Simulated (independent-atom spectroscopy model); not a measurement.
**Sr₂GaCuSO₃: X-ray fluorescence**

Material: Sr₂GaCuSO₃, density 5.348 g/cm³ (from a DFT-relaxed cell). Calculated with the Sherman equation for a thick sample under monochromatic light: primary fluorescence only, ideal detector. Only a fixed set of main lines is modelled (Kα, Kβ; from Sc Lℓ, Lη, Lα, Lβ1-4,6,15, Lγ1-3; from Gd Mα and Mβ, which are rough), and Siegbahn partners within 80 eV are merged at their weighted mean. Lines under 1 keV or 0.3 % are left out.

Conditions: 22.163 keV photons, incidence 45°, take-off 45° from the surface.

```tsv
energy (keV)	assignment	relative intensity	depth (μm)
8.041	Cu Kα1,2	9.0	12
8.905	Cu Kβ1,3	1.5	14
9.243	Ga Kα1,2	11.8	11
10.263	Ga Kβ1,3	2.0	13
14.142	Sr Kα1,2	100.0	17
15.832	Sr Kβ1,3	18.7	20
16.085	Sr Kβ2	2.5	21
```

The depth is the 1/e sampling depth of each line in this geometry.

Q: How do the shares of the listed intensity compare with the atomic fractions?

A: Sr: 83.3 % of the intensity, 25.0 % of the atoms; Ga: 9.5 % of the intensity, 12.5 % of the atoms; Cu: 7.2 % of the intensity, 12.5 % of the atoms. Excitation, fluorescence yield and absorption in the matrix differ from line to line. No peak is listed for S, O (not excited, outside the range or under the cut).
